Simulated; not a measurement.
SrZnIn₃ (space group I4mm)

```xyz
5
Lattice="-2.2901 2.2901 6.0085 2.2901 -2.2901 6.0085 2.2901 2.2901 -6.0085" Properties=species:S:1:pos:R:3 pbc="T T T"
Sr     0.0000     0.0000     0.0673
Zn     0.0000     0.0000     7.3728
In     0.0000     2.2901     2.9035
In     2.2901     0.0000     2.9035
In     0.0000     0.0000     4.7785
```

The slice is a (001) plane (indices of the conventional cell) through the point (0.006, 0.006, 0.000) (fractional), spanned by u = [101] and v = [011] in vectors of this cell: u (4.58 Å) and v (4.58 Å, at 90° to u). It covers one period; positions are fractions (u, v).

Level of theory: PBEsol (plane waves to 420 eV, PAW, scalar-relativistic). k mesh 14×14×14. These are valence fields of a PAW run, semicore shells included where kept as valence: close to a nucleus they are smooth pseudo fields. SrZnIn3 was relaxed with its symmetry unable to fall. This structure of SrZnIn3 comes from the Materials Project and wasn't matched to a measured cell, so whether it has been observed is unchecked.

Three fields on this plane, each scaled to ten steps between its own extremes (0 low, 9 high; the total valence density on a logarithmic scale, the potential cut 8 eV below its top; x marks points blanked near nuclei; v = 0 in the bottom row):

Map A
```
|xxxxxx0257999997520xxxxx|
|xxxxx003689999986300xxxx|
|xxxxx014689999986410xxxx|
|xxxx00357899999875300xxx|
|xx000256889999988652000x|
|000135678899999887653100|
|223456788888888888765432|
|556678888877777888887665|
|778888888766566788888887|
|899999987654445678999999|
|999999987643334678999999|
|999999987543234578999999|
|999999987643334678999999|
|899999987654445678999999|
|778888888766566788888887|
|556678888877777888887665|
|223456788888888888765432|
|000135678899999887653100|
|xx000256889999988652000x|
|xxxx00357899999875300xxx|
|xxxxx014689999986410xxxx|
|xxxxx003689999986300xxxx|
|xxxxxx0257999997520xxxxx|
|xxxxxx0257899987520xxxxx|
```

Map B
```
|xxxxxx7410000000147xxxxx|
|xxxxx963100000001369xxxx|
|xxxxx853111111111358xxxx|
|xxxx96422122222122469xxx|
|xx986432222333222234689x|
|776543223334443332234567|
|443322233445554433222334|
|111122334556665543322111|
|000112345667776654321100|
|000122345677777654322100|
|000123456778887765432100|
|000123456778887765432100|
|000123456778887765432100|
|000122345677777654322100|
|000112345667776654321100|
|111122334556665543322111|
|443322233445554433222334|
|776543223334443332234567|
|xx986432222333222234689x|
|xxxx96422122222122469xxx|
|xxxxx853111111111358xxxx|
|xxxxx963100000001369xxxx|
|xxxxxx7410000000147xxxxx|
|xxxxxx7410000000147xxxxx|
```

Map C
```
|xxxxxx5000011100005xxxxx|
|xxxxx930000111000039xxxx|
|xxxxx710001222100017xxxx|
|xxxx83000233433200038xxx|
|xx973000234555432000379x|
|653100023556665532000135|
|100000235666666653200000|
|000002356666666665320000|
|000023566666666666532000|
|000134566666666666543100|
|011235666665556666653211|
|111245666665556666654211|
|011235666665556666653211|
|000134566666666666543100|
|000023566666666666532000|
|000002356666666665320000|
|100000235666666653200000|
|653100023556665532000135|
|xx973000234555432000379x|
|xxxx83000233433200038xxx|
|xxxxx710001222100017xxxx|
|xxxxx930000111000039xxxx|
|xxxxxx5000011100005xxxxx|
|xxxxxx6100001000016xxxxx|
```

Task: Assign the maps to these fields: electron localisation function (ELF); valence electron density; electrostatic potential energy of an electron, from the cell's mean.

Result: A is the electrostatic potential energy of an electron, from the cell's mean; B is the valence electron density; C is the electron localisation function (ELF).
